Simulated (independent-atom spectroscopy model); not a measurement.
# X-ray reflectivity of MoSe₂ / GaN

Model calculation of the specular X-ray reflectivity by Parratt recursion with Névot-Croce roughness and Henke factors; no beam divergence or background; θ is the grazing angle of incidence, not 2θ. Photon energy 8047.8 eV; layers from the top.

```tsv
layer	density (g/cm³)	thickness (nm)	roughness of its top (nm)
MoSe₂	6.24	26.1	0.56
GaN	6.15	substrate	0.8
```

(θ (°), log₁₀ R): (0.090, -0.01), (0.130, -0.02), (0.170, -0.02), (0.210, -0.03), (0.250, -0.05), (0.290, -0.07), (0.330, -0.20), (0.370, -0.78), (0.410, -1.19), (0.450, -1.41), (0.490, -1.67), (0.530, -1.87), (0.570, -2.01), (0.610, -2.17), (0.650, -2.35), (0.690, -2.46), (0.730, -2.57), (0.770, -2.71), (0.810, -2.84), (0.850, -2.93), (0.890, -3.02), (0.930, -3.15), (0.970, -3.26), (1.010, -3.33), (1.050, -3.42), (1.090, -3.53), (1.130, -3.63), (1.170, -3.70), (1.210, -3.77), (1.250, -3.88), (1.290, -3.97), (1.330, -4.04), (1.370, -4.11), (1.410, -4.21), (1.450, -4.30), (1.490, -4.37), (1.530, -4.44), (1.570, -4.53), (1.610, -4.62), (1.650, -4.69)

The reflectivity stays below one half from 0.37° on. Away from its ends the grid shows no minima deeper than 0.02 in log₁₀ R, and log₁₀ R is -4.7 at 1.65°.
